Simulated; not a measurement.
# RbCo3Ge2: balancing the decomposition

The calculation used DFT PBE, scalar-relativistic, plane waves, PAW. Settings: cutoff 420 eV, Γ-centred meshes spaced at most about 0.3 Å⁻¹, and about 0.25 Å⁻¹ or finer for metals (2π included), Gaussian smearing. Spin is collinear in cells that carry moments; the others ran without spin or lost their moments.

Energies over the elements count from the elements' standard structures at the same level, with no fitted energy shifts.

All energies are static (0 K, no zero-point motion). Another magnetic order may lie lower.

A trial structure of RbCo3Ge2 (reached from: CeB2Rh3 type (P6/mmm); relaxed: space group P6/mmm (No. 191), a = 6.246 Å, c = 3.097 Å) has a formation energy of 0.234 eV/atom. At its composition the lowest mixture among the elements and 9 reference phases computed alike (others may be missing) consists of these:

```
      phase             source  ΔE_f (eV/atom)
 Rb (solid)            element          -0.002
 Co (solid)            element          -0.001
CoGe (C2/m)  Materials Project          -0.205
```

The lowest database cells of Rb (-0.002) and Co (-0.001) lie slightly below the reference, hence the non-zero entries.

Question: Write the balanced decomposition and find its energy per atom, per formula unit and per mole of formula units.

Answer: Balancing Rb, Co and Ge gives RbCo3Ge2 → Rb + Co + 2 CoGe. The left side holds 6 atoms, and the products take 1/6 (Rb), 1/6 (Co) and 4/6 (CoGe) of them. The mixture therefore lies at 1/6 × (-0.002) + 1/6 × (-0.001) + 4/6 × (-0.205) = -0.137 eV/atom. The reaction energy is -0.137 − (0.234) = -0.371 eV/atom. Times 6 atoms that is -2.226 eV per RbCo3Ge2, and times 96.485 it is -215 kJ per mole of RbCo3Ge2. Decomposition is downhill, so the trial structure is unstable against this mixture.
